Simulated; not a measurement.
Ce:
Space group Fm-3m (No. 225); a = 4.7313 Å, b = 4.7313 Å, c = 4.7313 Å, α = 90.00°, β = 90.00°, γ = 90.00°

```csv
atom,site,symmetry,x,y,z
Ce,4a,m-3m,0.0000,0.0000,0.0000
```
(The calculation used a cell of 1 atom; values per cell refer to that cell.)

Relaxed with PBE.

Q: Which orbitals make up the states near the Fermi level in PBE in a plane-wave PAW code?

A: Within 0.5 eV of the Fermi level: Ce 4f 81 %, Ce 5d 15 %. Projections are on Löwdin-orthogonalised atomic valence shells; empty p or d shells of many metals are not among them.

Q: Tabulate the density of states.

A: States/eV per cell of 1 atom, in 0.25 eV bins, energy from the Fermi level.

| E (eV) | total | Ce 4f | Ce 5d | Ce 6s |
|---|---|---|---|---|
| -3.05 | 0.00 | 0.00 | 0.00 | 0.00 |
| -2.80 | 0.07 | 0.00 | 0.05 | 0.01 |
| -2.55 | 0.22 | 0.00 | 0.17 | 0.03 |
| -2.30 | 0.35 | 0.01 | 0.28 | 0.04 |
| -2.05 | 0.69 | 0.03 | 0.55 | 0.07 |
| -1.80 | 1.19 | 0.08 | 0.93 | 0.12 |
| -1.55 | 1.81 | 0.17 | 1.34 | 0.19 |
| -1.30 | 2.49 | 0.34 | 1.78 | 0.22 |
| -1.05 | 1.92 | 0.39 | 1.29 | 0.14 |
| -0.80 | 1.18 | 0.34 | 0.74 | 0.06 |
| -0.55 | 2.21 | 0.96 | 1.09 | 0.06 |
| -0.30 | 2.51 | 1.38 | 0.97 | 0.07 |
| -0.05 | 2.03 | 1.34 | 0.53 | 0.09 |
| 0.20 | 4.50 | 3.72 | 0.57 | 0.14 |
| 0.45 | 11.87 | 11.35 | 0.42 | 0.04 |
| 0.70 | 17.84 | 16.58 | 0.99 | 0.12 |
| 0.95 | 13.74 | 12.94 | 0.69 | 0.05 |
| 1.20 | 3.57 | 2.58 | 0.90 | 0.03 |

Symmetry was held in the PBE relaxation. The workflow began spin-polarised and lost its moments. The volume lies over 15 % below that of γ-Ce, the fcc phase at room temperature: this non-magnetic state corresponds to the collapsed α phase, also fcc, and not to γ-Ce with its local 4f moments. The 4f shell is in the valence. No Hubbard U is applied. Scalar-relativistic: spin–orbit coupling is off unless named, which matters more the heavier the elements.

Potentials: the earlier of the program's two PAW sets.
